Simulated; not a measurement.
### Question
Zr2SN2 in space group P-3m1 (No. 164; Zr on 2d, S on 1a, N on 2d) is relaxed with PBE in a plane-wave PAW code. What lattice parameters of the conventional cell result?

### Answer
a = 3.627 Å, c = 6.450 Å.

### Question
Give the free coordinates with the occupied sites.

### Answer
In one choice of origin and axes:

```json
[
 {"atom": "Zr", "site": "2d", "symmetry": "3m.", "x": "0.6667", "y": "0.3333", "z": "0.2961"},
 {"atom": "S", "site": "1a", "symmetry": "-3m.", "x": "0.0000", "y": "0.0000", "z": "0.0000"},
 {"atom": "N", "site": "2d", "symmetry": "3m.", "x": "0.3333", "y": "0.6667", "z": "0.3652"}
]
```

### Question
Is it a metal or does it have a gap at this level?

### Answer
A gap of 0.60 eV, indirect.

The first step of the workflow began from a Materials Project structure, measured or hypothetical; the Crystallography Open Database files this formula in space group No. 164, but the cells were not matched. Its standing as an ambient phase is unchecked. Symmetry was held in the PBE relaxation; its stability against distortions is not shown here. The run is not spin-polarised. Spin–orbit coupling is left out wherever it is not named.

Potentials: the later of the program's two PAW sets.
